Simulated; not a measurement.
A starting guess for Cu$_{3}$Sb:

```xyz
4
Lattice="4.5000 0.0000 0.0000 -2.2500 3.8971 0.0000 0.0000 0.0000 5.1000" Properties=species:S:1:pos:R:3 pbc="T T T"
Sb     0.0000     0.0000     0.0000
Cu     0.0000     0.0000     2.5500
Cu     0.0000     2.5981     0.0000
Cu     2.2500     1.2990     0.0000
```

Question: What pressure does the unnamed program at the PBE level (PAW) find here?

Answer: -0.3 GPa.

Question: Cell and atoms are relaxed under the start's symmetry. What changes?

Answer: The volume shrinks by 1.3 % and the energy changes by -6 meV/atom; space group P6/mmm. Structure at the end of this first relaxation, on a coarse k-mesh:
```xyz
4
Lattice="4.5288 0.0000 0.0000 -2.2644 3.9221 0.0000 0.0000 0.0000 4.9688" Properties=species:S:1:pos:R:3 pbc="T T T"
Sb     0.0000     0.0000     0.0000
Cu     0.0000     0.0000     2.4844
Cu     0.0000     2.6147     0.0000
Cu     2.2644     1.3074     0.0000
```

The start of the workflow was typed in or built on a structure type; neither database checked (COD, Materials Project) lists it. Whether it is the stable phase at ambient conditions was not checked. Symmetry was held in the PBE relaxation; its stability against distortions is not shown here. The run is not spin-polarised. Its formation energy is positive at this level, so the cell may be metastable or incomplete. Spin–orbit coupling is left out wherever it is not named.

Potentials: the earlier of the program's two PAW sets.
